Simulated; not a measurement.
## How far is this AlRu from the hull?

Method: DFT PBE, scalar-relativistic, plane waves, PAW. Settings: cutoff 420 eV, Γ-centred meshes spaced at most about 0.3 Å⁻¹, and about 0.25 Å⁻¹ or finer for metals (2π included), Gaussian smearing. Cells run with spin keep no moment; the others have no spin polarisation.

The zero of energy is the elements' standard structures at the same level; no fitted shifts are applied.

Temperature and zero-point effects are left out.

The competitors are the elements and 6 reference phases of this chemical system (from databases or known types: Al13Ru4, Al2Ru, Al3Ru, Al3Ru2, Al6Ru, AlRu), relaxed at the same level; other known phases may be missing.

The candidate was reached from: TePb type (Fm-3m).

```cif
data_structure
_symmetry_space_group_name_H-M 'Fm-3m'
_symmetry_Int_Tables_number 225
_cell_length_a 4.9818
_cell_length_b 4.9818
_cell_length_c 4.9818
_cell_angle_alpha 90.000
_cell_angle_beta 90.000
_cell_angle_gamma 90.000
_cell_volume 123.64
loop_
_atom_site_label
_atom_site_type_symbol
_atom_site_symmetry_multiplicity
_atom_site_Wyckoff_symbol
_atom_site_fract_x
_atom_site_fract_y
_atom_site_fract_z
_atom_site_occupancy
Al1 Al 4 a 0.00000 0.00000 0.00000 1
Ru1 Ru 4 b 0.50000 0.00000 0.00000 1
```

Problem. Where does it stand against these competitors?

Solution. Not the lowest form: another structure of the same formula lies lower. Its formation energy is 0.153 eV/atom. The lowest competing phase at this composition is this:

```json
{"phase": "AlRu", "space group": "Pm-3m (No. 221)", "source": "Materials Project", "share of atoms": "1.0000", "ΔE_f (eV/atom)": "-0.638"}
```

The candidate lies 0.79 eV/atom above this phase. The candidate matches no cell in the subsets of the Crystallography Open Database and the Materials Project at hand. The margin is far too high for a likely synthesis. Shaken at random and relaxed again it fell by 0.79 eV/atom, so it probably isn't a firm minimum. It has the rock salt type.
